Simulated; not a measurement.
LiHfMg6: what symmetry allows forces and stress to be

```yaml
crystal:
  lattice:
    - [4.96260, 0.00000, 0.00000]
    - [0.00000, 3.26416, 5.74089]
    - [0.00000, -3.57605, 5.91985]
  atoms:
    - { symbol: Li, position: [0.00000, 0.81992, 0.84576] }
    - { symbol: Mg, position: [0.00000, 0.35004, 0.80396] }
    - { symbol: Mg, position: [0.00000, 0.81383, 0.34736] }
    - { symbol: Mg, position: [0.00000, 0.34066, 0.32928] }
    - { symbol: Mg, position: [0.50000, 0.16406, 0.66455] }
    - { symbol: Mg, position: [0.50000, 0.67368, 0.18708] }
    - { symbol: Mg, position: [0.50000, 0.15602, 0.17430] }
    - { symbol: Hf, position: [0.50000, 0.68180, 0.64770] }
```

The calculation used an electronic-structure code, DFT PBE, scalar-relativistic, plane waves, PAW.

Settings: cutoff 420 eV, Γ-centred mesh 8×8×8 on the computed 8-atom cell, Gaussian smearing of 0.10 eV; no spin polarisation.

This distorted cell has space group Pm, with 2 operations.

Question: Without a calculation: in which directions can each atom feel a force?

Answer: A force must be left unchanged by every operation that keeps its atom in place, so it lies in the space that those operations leave fixed. Atoms that the group maps onto each other feel forces of one size.
```tsv
atom	site symmetry	operations at the site	equivalent to atom	allowed force (Cartesian)
Li1	m	2	1	in the plane normal to (1.00, 0.00, 0.00)
Mg2	m	2	2	in the plane normal to (1.00, 0.00, 0.00)
Mg3	m	2	3	in the plane normal to (1.00, 0.00, 0.00)
Mg4	m	2	4	in the plane normal to (1.00, 0.00, 0.00)
Mg5	m	2	5	in the plane normal to (1.00, 0.00, 0.00)
Mg6	m	2	6	in the plane normal to (1.00, 0.00, 0.00)
Mg7	m	2	7	in the plane normal to (1.00, 0.00, 0.00)
Hf8	m	2	8	in the plane normal to (1.00, 0.00, 0.00)
```

That leaves 16 independent force components of 24, tied by 2 conditions that the forces sum to zero, so 14 remain. A relaxation in this cell that keeps the symmetry moves the atoms in these directions alone.

Question: And the stress tensor?

Answer: It must be invariant under the point group, which leaves 4 independent components: xz, xy vanish.

Question: Do the computed values obey this?

Answer: Yes. Forces (eV/Å):
```
Li1  0.000  0.017 -0.049
Mg2  0.000 -0.175  0.233
Mg3  0.000  0.115  0.259
Mg4  0.000 -0.189 -0.158
Mg5  0.000 -0.079  0.096
Mg6  0.000  0.218 -0.359
Mg7  0.000  0.315 -0.055
Hf8  0.000 -0.221  0.032
```

Stress (GPa, compression positive, xx yy zz yz xz xy): 0.06 -5.04 -3.73 0.67 0.00 0.00. The program imposes the same operations on density, forces and stress, so this confirms the analysis and is no independent test of the calculation.

Spin–orbit coupling is left out, which can shift energies with elements as heavy as these.

Timing: the PBE single point behind this (8 atoms in its input) took 5 min on one thread (processor not recorded). Launch command: `dft run input.yaml --threads 1 --pin off --max-ram 2560MiB --backend cpu --events-out ev --progress --plain --runs-dir out`. The program was a development build.
